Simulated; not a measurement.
Monolayer Ti$_{2}$COS (Janus MXene-type, P3m1 in the vacuum cell, 5 atoms) under equal strain ε along x and y, atoms relaxed, DFT-PBE with PAW potentials. Strained cells keep size and symmetry, so buckling is not allowed; words on stability below refer to the unstrained layer.

| ε (%) | tension xx (N/m) |
|---|---|
| -4 | ? |
| -2 | -5.82 |
| 0 | 0.00 |
| 2 | 5.03 |
| 4 | 9.42 |

Fit the shown tensions and predict the withheld one.

A parabola gives σ = -0.02 + 271.6ε + (-894)ε² N/m, whose slope estimates C11 + C12. At ε = -0.04 that is -12.31 N/m. The run itself gave -12.58 N/m.

The layer was typed in or built on a layer type; whether it exists free-standing was not checked. Symmetry was held in the PBE relaxation; its stability against distortions is not shown here. No spin polarisation was allowed.

Potentials: the later of the program's two PAW sets.
